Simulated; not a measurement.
Polymorphs of Al, each relaxed with DFT-PBEsol with PAW potentials:

A: bcc (W type) (Im-3m), a = b = c = 3.213 Å, α = β = γ = 90.00°

B: A15 (β-W type) (Pm-3n), a = 5.1000 Å, b = 5.1000 Å, c = 5.1000 Å, α = 90.00°, β = 90.00°, γ = 90.00°

C: hypothetical cell with 4 atoms per primitive cell, all on one kind of site (I4/mcm), a = 8.125 Å, b = 8.125 Å, c = 2.740 Å, α = 90.00°, β = 90.00°, γ = 90.00°

D: cubic Laves (MgCu₂ type, Al on all sites) (Fd-3m), a = b = c = 7.4304 Å, α = β = γ = 90.00°

E: diamond (Fd-3m), a = b = c = 5.9986 Å, α = β = γ = 90.00°

**Question.** Order them by energy per atom at 0 K (lowest first) at the level PBEsol.

**Answer.** B (+0 meV/atom), A (+15 meV/atom), D (+83 meV/atom), C (+202 meV/atom), E (+759 meV/atom)

Typed or built starts, not in the databases checked: B; C; D; E. Not the usual ambient phase: A; B; C; D; E. Unstable at this level: A; D; E. All cells were relaxed under the symmetry of their starts (and spin orders); stability against distortions was not tested throughout.

Energies hold the estimated change up to a 700 eV cutoff; steps of a few meV lie near the error of the meshes.

Potentials: the later of the program's two PAW sets.
